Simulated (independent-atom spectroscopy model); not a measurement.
Model calculation of the refractive index n = 1 − δ + i β from Henke atomic scattering factors, independent atoms; the tables cover 30 eV to 30 keV.

The intended calculation: CeB₂Ir₃, density 15.154 g/cm³, photon energy 1486.7 eV.

Task: This was typed. What does the program do?

```yaml
formula: CeB2Ir3
density: 15154   # g/cm3
photon_energy: 1486.7   # eV
```

Result: It runs and returns δ = 8.003e-01, β = 2.627e-01. The density was typed in kg/m³, 1000 times too large, and δ and β scale with it. The sound input gives δ = 8.003e-04 and β = 2.627e-04.
